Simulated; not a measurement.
Consider the following.

Relaxed MoSe2 (2H-MoS2 type, space group P6_3/mmc):

```
CELL_PARAMETERS angstrom
      3.27700     0.00000     0.00000
     -1.63850     2.83796     0.00000
      0.00000     0.00000    12.73102
ATOMIC_POSITIONS crystal
  Mo 0.33333 0.66667 0.25000
  Mo 0.66667 0.33333 0.75000
  Se 0.33333 0.66667 0.61852
  Se 0.66667 0.33333 0.11852
  Se 0.66667 0.33333 0.38148
  Se 0.33333 0.66667 0.88148
```

In this cell atom 1 (Mo, nearest neighbour Se at 2.526 Å; its periodic images, 3.3 Å or more away, move with it) is moved by s along Cartesian [111], unit vector (0.577, 0.577, 0.577); all other atoms and the cell stay fixed.

These are PBE-D3(BJ) (plane waves to 420 eV, PAW, scalar-relativistic) values and carry that method's errors. k mesh 9×9×2 (Γ-centred), Fermi-Dirac smearing 0.05 eV. Energies are smeared free energies. Left out: 3 of 11 points, with atoms too close for the PAW data. As the smearing reaches across the gap at some points, energies and forces of such displacements shift with the k mesh and the smearing. MoSe2 is run without spin polarisation. MoSe2 was relaxed with its symmetry unable to fall. The PAW data are the program's earlier set. ΔE is measured from the undisplaced structure.

The scan covers s from -0.456 to 0.608 Å in 8 points.

Question: Is the energy the same for displacements of ±0.456 Å, and if not, which side lies higher?

Answer: Not even: the negative side lies higher at ±0.456 Å. With its periodic images moving along, the atom's site symmetry in this cell is -6m2.

Question: What force acts on the atom along the line at s = -0.456 Å?

Answer: 11.2 eV/Å.

Question: What is the force constant k = d²E/ds² of this move at s = 0?

Answer: 20.6 eV/Å².

(For displaced atoms, the force is minus the slope of the energy, and its curvature is a force constant, which sets phonon frequencies.)
